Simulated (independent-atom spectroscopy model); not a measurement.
Simulated ion backscattering from a thin film (Rutherford cross sections with L'Ecuyer screening, mean atomic weights, no energy loss or resonances); ideal resolution, and atoms about as light as the ion give no peak. Conditions: 0.2 MeV ¹H ions, scattering angle 160°.

Question: Which composition gives this spectrum?

```
energy (keV)  relative intensity
       177.0                20.8
       181.0                 3.7
       191.8               100.0
```

In this model the signal per atom, relative to the largest, is 0.156 for the peak at 177.0, 0.219 for the peak at 181.0, 1.00 for the peak at 191.8.

A. KNb₆S₈
B. K₂Nb₁₂S₇
C. K₂Nb₃S₆
D. KNbS₂

Answer: A. Assignments: 177.0 S, 181.0 K, 191.8 Nb. Intensity over signal per atom gives S 20.8/0.156 ≈ 130, K 3.7/0.219 ≈ 17, Nb 100.0/1.00 ≈ 100, in the ratio 8 : 1 : 6.
